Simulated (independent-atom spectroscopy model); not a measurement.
Simulated ion backscattering from a thin film (Rutherford cross sections with L'Ecuyer screening, mean atomic weights, no energy loss or resonances); ideal resolution, and atoms about as light as the ion give no peak. Conditions: 3 MeV ⁷Li ions, scattering angle 170°.

**Question.** Which composition gives this spectrum?

```tsv
energy (keV)	relative intensity
463	4.7
2164	100.0
```

In this model the signal per atom, relative to the largest, is 0.0313 for the peak at 463, 1.00 for the peak at 2164.

A. Rb₂O
B. Rb₂O₅
C. Rb₂O₃
D. RbO

**Answer.** C. Assignments: 463 O, 2164 Rb. Intensity over signal per atom gives O 4.7/0.0313 ≈ 150, Rb 100.0/1.00 ≈ 100, in the ratio 3 : 2.
